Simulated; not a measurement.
K2HgO2 in space group I4/mmm (No. 139; Hg on 2a, O on 4e, K on 4e), DFT-PBE with PAW potentials. The conduction-band minimum lies at Γ, with 1 equivalent valley. Second derivatives d²E/dk² of the lowest band at one valley (eV·Å²), along Cartesian directions:

```tsv
direction	d²E/dk²
[100]	6.327
[010]	6.327
[001]	16.88
[110]	6.326
[101]	11.60
[011]	11.60
```

Question: Find the principal effective masses, the density-of-states mass and the conductivity mass.

Answer: Off-diagonal terms follow from H_xy = H[110] − (H_xx + H_yy)/2, and m*/mₑ = 7.620 eV·Å² over each eigenvalue: 0.45, 1.2, 1.2. One valley's DOS mass (m₁m₂m₃)^(1/3) = 0.87, conductivity mass 3/(Σ 1/mᵢ) = 0.77 mₑ.

Question: What effective density of states Nc follows at 300 K for parabolic valleys?

Answer: Nc = 2.509e19 × 1 × (0.87)^(3/2) ≈ 2.0e19 cm⁻³.

The workflow started from an entry of the Crystallography Open Database (COD). Its standing as an ambient phase is unchecked. The PBE relaxation kept the symmetry of its start; whether a distortion lowers the energy is not shown. Scalar-relativistic: spin–orbit coupling is off unless named, which matters more the heavier the elements.

Potentials: the later of the program's two PAW sets.

Edges and masses are those of Kohn–Sham bands, whose gap is no quasiparticle gap.
